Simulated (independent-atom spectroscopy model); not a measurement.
PrZn: electron backscattering and penetration

Material: PrZn, density 6.885 g/cm³ (from a cell in the Crystallography Open Database). Monte Carlo simulation with 6000 electron tracks, free-atom Dirac elastic cross sections and the Joy-Luo stopping power; no straggling, secondaries or channelling.

Input settings:

```yaml
task: "sem"
elements: ["Pr", "Zn"]
counts: [1, 1]
density: 6.885   # g/cm^3
beam_energy: [2, 20, 25]   # keV
tilt: 0   # deg
```

Beam tilt 0° from the normal.

```
beam (keV)  backscatter coefficient  mean exit energy / beam energy  depth holding 99 % of tracks (nm)  median deposition depth (nm)  radius holding 90 % of exits (nm)
         2                     0.38                            0.71                                 45                            13                                 20
        20                     0.39                            0.74                               1300                           410                                730
        25                     0.38                            0.73                               1900                           570                               1100
```

Run: 1.8 s of CPU time on 1 thread of Intel(R) Xeon(R) Processor @ 2.60GHz (shared host), peak memory 0.87 GiB.
